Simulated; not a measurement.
## Sn3Te2O and its competing phases

Computed with DFT PBE, scalar-relativistic, plane waves, PAW. All cells share a 420 eV cutoff and Γ-centred k meshes spaced at most about 0.3 Å⁻¹ (about 0.25 or finer for metals, 2π included). No spin polarisation.

The zero of energy is the elements' standard structures at the same level (O₂ as a molecule); no fitted shifts are applied. The references include grey tin.

Temperature and zero-point effects are left out. Weakly bound directions are ill-defined at this level, which has no dispersion term (SnO P4/nmm). Spin–orbit coupling, which can matter for Te, is left out. The reference form of Te is held partly by dispersion forces, which this level lacks.

The competitors are the elements and 13 reference phases of this chemical system (from databases or known types, among them Sn2O, Sn3O, Sn3O4, Sn3Te, SnO, SnO2, SnTe, SnTe3), relaxed at the same level; other known phases may be missing.

The candidate was reached from: Li2ZnCu3 type (R-3m).

Space group R-3m:H (No. 166). a = 6.742 Å, b = 6.742 Å, c = 11.650 Å, α = 90.00°, β = 90.00°, γ = 120.00°
```
atom  site  symmetry       x       y       z
  Sn    9e      .2/m  0.0000  0.5000  0.0000
  Te    6c        3m  0.3333  0.6667  0.5391
   O    3b       -3m  0.3333  0.6667  0.1667
```

The lowest competing mixture at this composition:

```csv
phase,space group,source,share of atoms,ΔE_f (eV/atom)
SnO,P4/nmm (No. 129),COD,0.3333,-1.261
SnTe,Fm-3m (No. 225),Materials Project,0.6667,-0.288
```

Problem. What are the hull's energy here, the candidate's formation energy and its margin?

Solution. The hull lies at -0.612 eV/atom, the weighted sum of the last column. The candidate has -0.092 eV/atom, which is 0.52 eV/atom above it. The candidate matches no cell in the subsets of the Crystallography Open Database and the Materials Project at hand. A phase this far over the hull is unlikely to be made. It holds Te–Te pairs (shortest 2.97 Å).
